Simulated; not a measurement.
In the unnamed program at the PBE level (PAW), TiC in the hexagonal phase (P6_3/mmc; Ti on 2c, C on 2d) relaxes to a = 3.615 Å, c = 4.287 Å. C has 5 nearest neighbours from 2.09 Å (trigonal bipyramidal). Its formation energy from the elements is -0.58 eV/atom, with no fitted shifts.

Electronic character: metallic (no gap).

An equation-of-state fit gives a bulk modulus of 1930 kbar.

The start of the workflow was typed in or built on a structure type; neither database checked (COD, Materials Project) lists it. It is not the phase usual at ambient conditions (space group No. 225). Symmetry was held in the PBE relaxation; whether a distortion lowers the energy is not shown. The run is not spin-polarised. The volume moved by -15 % from the start of the relaxation. The references are the lowest solids computed at this level, not always the standard phases.

Potentials: the later of the program's two PAW sets.
